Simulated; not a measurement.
Ga$_{2}$Pt (fluorite or antifluorite type, Fm-3m) at seven volumes, DFT-LDA with PAW potentials, scaled uniformly. One row is withheld.

```json
[
 {"V (Å³/atom)": "15.321", "P (GPa)": "17.14"},
 {"V (Å³/atom)": "15.826", "P (GPa)": "10.34"},
 {"V (Å³/atom)": "16.331", "P (GPa)": "4.69"},
 {"V (Å³/atom)": "16.836", "P (GPa)": "0.00"},
 {"V (Å³/atom)": "17.341", "P (GPa)": "-3.87"},
 {"V (Å³/atom)": "17.846", "P (GPa)": "?"},
 {"V (Å³/atom)": "18.351", "P (GPa)": "-9.46"}
]
```

### Question
Fit the shown pressures and predict the withheld one.

### Answer
P = (3/2)B₀(x^(7/2) − x^(5/2))[1 + (3/4)(B′ − 4)(x − 1)] with x = (V₀/V)^(2/3). Least squares on the six rows gives V₀ = 16.837 Å³/atom, B₀ = 140 GPa, B′ = 5.55. At V = 17.846, x = 0.9619 and P = -6.93 GPa. The run itself gave -6.97 GPa.

The workflow started from a Materials Project entry (that database holds measured and hypothetical structures alike); the Crystallography Open Database files this formula in space group No. 225, but the cells were not matched. Its standing as an ambient phase is unchecked. The cell was relaxed with LDA under the symmetry of its start; of distortions, only those at the zone centre were tested. The run is not spin-polarised. Scalar-relativistic: spin–orbit coupling is off unless named, which matters more the heavier the elements.

Potentials: the later of the program's two PAW sets.
